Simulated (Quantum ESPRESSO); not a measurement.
```
La2F2OS
1.0
    4.38540     0.00000     0.00000
    0.00000     4.38540     0.00000
    0.00000     0.00000     6.12275
La S O F
2 1 1 2
Direct
  0.50000   0.00000   0.73958
  0.00000   0.50000   0.26042
  0.00000   0.00000   0.50000
  0.50000   0.50000   0.50000
  0.50000   0.50000   0.00000
  0.00000   0.00000   0.00000
```
The cell was made here from a computed Materials Project entry: one of 2 O replaced by S, cell and atoms relaxed (PBE without dispersion, pw.x of a modified build of Quantum ESPRESSO, symmetry kept). The parent is LaOF in P4/nmm; whether this form has been observed was not checked. The swapped cell is a model, not a known phase. Stability against distortions was not tested. The run has no spin polarisation.

A lattice sum over point charges, one formal value an element (La +3, O -2, F -1, S -2), with no Sternheimer factor, costs far less than a self-consistent run. Taken along the main axis of each site's self-consistent tensor, it gives:

```tsv
site	V along that axis, point charges (a.u.)
La (atoms 1, 2)	-0.002
S (atom 3)	0.015
O (atom 4)	0.015
F1 (atom 5)	-0.021
F2 (atom 6)	-0.021
```

### Question
How do the values of a PBE PAW density (pw.x of Quantum ESPRESSO, JTH datasets) with the all-electron reconstruction of Petrilli and co-workers compare?

### Answer
```
site  Vzz, PAW (a.u.)  PAW over point charges
----  ---------------  ----------------------
La             -0.636                       –
S               0.065                     4.2
O              -0.023                    -1.5
F1             -0.126                     6.1
F2             -0.112                     5.4
```
Along that axis the sign differs on O.  Cores are frozen. Against all-electron runs on small test molecules, this scheme's |Vzz| missed by −3 % on S, −2 to +6 % on O, −6 to +4 % (−29 % in KF) on F. La had no test against all-electron runs. Spin–orbit coupling is left out, a limit on La.
